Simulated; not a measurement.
# SnC2 as a free-standing sheet: computed properties

SnC2:
```xyz
6
Lattice="5.0348 0.0000 0.0000 0.0000 5.0348 0.0000 0.0000 0.0000 29.0000" Properties=species:S:1:pos:R:3 pbc="T T F"
Sn     0.0000     0.0000    14.5000
Sn     2.5174     2.5174    14.5000
C      0.4726     2.9900    15.1896
C      4.5622     2.0448    15.1896
C      2.9900     4.5622    13.8104
C      2.0448     0.4726    13.8104
```
Free-standing layer in the xy plane with vacuum along z and no interaction between images.

Method: the unnamed program at the PBE level (PAW). Lattice and atoms are relaxed at this level; other levels are named.

### Structure

- In-plane lattice = a = 5.035 Å
- Distance between the outermost nuclei = 1.38 Å

### Electronic structure

Band gap: 0.75 eV (indirect)
Valence-band maximum: at Γ
Conduction-band minimum: on the M–Γ line, 48 % of the way from M
Ionisation potential (Kohn–Sham): 4.10 eV
Electron affinity (Kohn–Sham): 3.35 eV
Electron effective mass, in the valley on the M–Γ line, 48 % of the way from M: 0.60 mₑ
Hole effective mass, in the valley at Γ: 0.43 mₑ
Electron effective mass with spin–orbit coupling, in the valley on the M–Γ line, 48 % of the way from M: 0.73 mₑ
Gap with spin–orbit coupling: 0.74 eV

Space group P-42_1m (buckled pentagonal (penta-graphene)-type). The layer was typed in or built on a layer type; whether it exists free-standing was not checked. The cell was relaxed with PBE under the symmetry of its start; whether a distortion lowers the energy is not shown. Scalar-relativistic: spin–orbit coupling is off unless named, which matters more the heavier the elements.

Potentials: the later of the program's two PAW sets.
